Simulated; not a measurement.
BaO:
```cif
data_Ba2O2
_chemical_formula_sum 'Ba2 O2'
_space_group_name_H-M_alt 'P63/mmc'
_space_group_IT_number 194
_space_group_name_Hall '-P 6c 2c'
_cell_length_a 4.44834
_cell_length_b 4.44834
_cell_length_c 5.45985
_cell_angle_alpha 90.000
_cell_angle_beta 90.000
_cell_angle_gamma 120.000
loop_
_atom_site_label
_atom_site_type_symbol
_atom_site_symmetry_multiplicity
_atom_site_Wyckoff_symbol
_atom_site_fract_x
_atom_site_fract_y
_atom_site_fract_z
_atom_site_occupancy
Ba1 Ba 2 d 0.66667 0.33333 0.25000 1
O1 O 2 c 0.33333 0.66667 0.25000 1
```

Relaxed at zero pressure with plane-wave PAW LDA.

Q: The volume is lowered by 9 % and shape and atoms relax at that volume. What pressure results, and how do the axes share the change?

A: 7.9 GPa; a -3.3 %, b -3.3 %, c -2.8 %; the energy rises by 48 meV/atom.

Q: The gap sampled on the k-mesh is 2.01 eV before. And after?

A: 1.88 eV.

Q: Give the new structure.

A: 
Space group P6₃/mmc (No. 194); a = 4.3035 Å, b = 4.3035 Å, c = 5.3085 Å, α = 90.00°, β = 90.00°, γ = 120.00°

```
atom  site  symmetry       x       y       z
----  ----  --------  ------  ------  ------
Ba      2d      -6m2  0.6667  0.3333  0.2500
O       2c      -6m2  0.3333  0.6667  0.2500
```

The phase is kept; no other phase was compared at this pressure.

Space group P6_3/mmc. The first step of the workflow began from a Materials Project structure, measured or hypothetical; the Crystallography Open Database copy checked does not list it. It is not the phase usual at ambient conditions (space group No. 225). Symmetry was held in the LDA relaxation; whether a distortion lowers the energy is not shown. Scalar-relativistic: spin–orbit coupling is off unless named, which matters more the heavier the elements.

Potentials: the later of the program's two PAW sets.
